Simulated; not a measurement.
KNbO₃:
```
KNbO3
1.0
    3.97535     0.00000     0.00000
    0.00000     3.97535     0.00000
    0.00000     0.00000     4.10736
Nb K O
1 1 3
Direct
  0.50000   0.50000   0.45237
  0.00000   0.00000   0.93524
  0.50000   0.50000   0.90161
  0.50000   0.00000   0.40839
  0.00000   0.50000   0.40839
```

Tensor components refer to the Cartesian frame of this cell.

**Question.** Give the high-frequency dielectric tensor and the Born effective charge tensors of the independent atoms from DFPT, DFT-r²SCAN with PAW potentials.

**Answer.** 
ε∞:
```
5.40  0.00  0.00
0.00  5.40  0.00
0.00  0.00  4.42
```
Z* of atom 1 (Nb), rows: field, columns: displacement, in e:
```
8.86  0.00  0.00
0.00  8.86  0.00
0.00  0.00  6.62
```
Z* of atom 2 (K), rows: field, columns: displacement, in e:
```
1.13  0.00  0.00
0.00  1.13  0.00
0.00  0.00  1.18
```
Z* of atom 3 (O), rows: field, columns: displacement, in e:
```
-1.49   0.00   0.00
 0.00  -1.49   0.00
 0.00   0.00  -5.02
```
Z* of atom 4 (O), rows: field, columns: displacement, in e:
```
-1.70   0.00   0.00
 0.00  -6.79   0.00
 0.00   0.00  -1.39
```

Static charges for comparison (Bader): Nb1 +2.86, K2 +0.84, O3 -1.20, O4 -1.25 e. Born charges measure polarisation by displacement and can exceed these by far.

Space group P4mm. This is a known high-temperature phase of the composition, computed here at zero pressure and temperature. Symmetry was held in the r²SCAN relaxation. At this level the phase is dynamically unstable (imaginary phonons). No spin polarisation was allowed. Scalar-relativistic: spin–orbit coupling is off unless named, which matters more the heavier the elements.

Potentials: the later of the program's two PAW sets.
